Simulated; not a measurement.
MgS:
```
MgS
1.0
    0.00000     2.59704     2.59704
    2.59704     0.00000     2.59704
    2.59704     2.59704     0.00000
Mg S
1 1
Direct
  0.50000   0.50000   0.50000
  0.00000   0.00000   0.00000
```

Relaxed with HSE06. Special points in fractions of this cell's reciprocal vectors: Γ (0.000, 0.000, 0.000); X (0.500, 0.000, 0.500); U (0.625, 0.250, 0.625); K (0.375, 0.375, 0.750); L (0.500, 0.500, 0.500); W (0.500, 0.250, 0.750).

List the band energies nearest the valence-band maximum at these points for the unnamed program at the HSE06 level (PAW).

In eV from the valence-band maximum; about four levels below and three above (degenerate sets whole), none deeper than 8.9 eV; points with the same levels are listed once.

```csv
k,below,above
Γ,0.00 0.00 0.00,4.87 9.08 9.08 9.08
X,-4.62 -1.85 -1.85,3.82 5.32 13.59
U,-4.06 -3.46 -1.50,4.96 7.84 11.08
L,-5.29 -0.65 -0.65,5.57 8.08 8.08
W,-3.54 -3.54 -2.53,6.42 9.13 9.13
```

Space group Fm-3m (rock salt). The HSE06 relaxation kept the symmetry of its start. The hybrid was solved on a coarse mesh, the path and, where they were found, the r²SCAN edge points; its band edges are the extreme levels among these.

Potentials: the later of the program's two PAW sets.
